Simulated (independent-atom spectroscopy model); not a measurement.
**X-ray reflectivity of V / Al / Pt / SnO₂ / MgO**

Model calculation of the specular X-ray reflectivity by Parratt recursion with Névot-Croce roughness and Henke factors; no beam divergence or background; θ is the grazing angle of incidence, not 2θ. Photon energy 6930.3 eV; layers from the top.

```
layer  density (g/cm³)  thickness (nm)  roughness of its top (nm)
    V             5.65            3.76                       0.41
   Al              2.6            35.2                       0.96
   Pt            21.17            38.3                       0.45
 SnO₂              6.4            38.5                       0.96
  MgO             3.58       substrate                       0.68
```

(θ (°), log₁₀ R): (0.060, -0.02), (0.070, -0.02), (0.080, -0.02), (0.090, -0.03), (0.100, -0.03), (0.110, -0.03), (0.120, -0.04), (0.130, -0.04), (0.140, -0.05), (0.150, -0.05), (0.160, -0.05), (0.170, -0.06), (0.180, -0.06), (0.190, -0.07), (0.200, -0.07), (0.210, -0.08), (0.220, -0.09), (0.230, -0.10), (0.240, -0.11), (0.250, -0.12), (0.260, -0.14), (0.270, -0.18), (0.280, -0.27), (0.290, -0.80), (0.300, -0.45), (0.310, -0.19), (0.320, -0.19), (0.330, -0.23), (0.340, -0.32), (0.350, -0.51), (0.360, -0.70), (0.370, -0.36), (0.380, -0.20), (0.390, -0.17), (0.400, -0.18), (0.410, -0.21), (0.420, -0.26), (0.430, -0.33), (0.440, -0.44), (0.450, -0.48), (0.460, -0.37), (0.470, -0.25), (0.480, -0.19), (0.490, -0.18), (0.500, -0.19), (0.510, -0.22), (0.520, -0.27), (0.530, -0.33), (0.540, -0.40), (0.550, -0.44), (0.560, -0.42), (0.570, -0.34), (0.580, -0.28), (0.590, -0.25), (0.600, -0.25), (0.610, -0.27), (0.620, -0.31), (0.630, -0.38), (0.640, -0.46), (0.650, -0.57)

The reflectivity stays below one half from 0.62° on. Away from its ends the grid shows 4 minima deeper than 0.02 in log₁₀ R, and log₁₀ R is -0.6 at 0.65°.
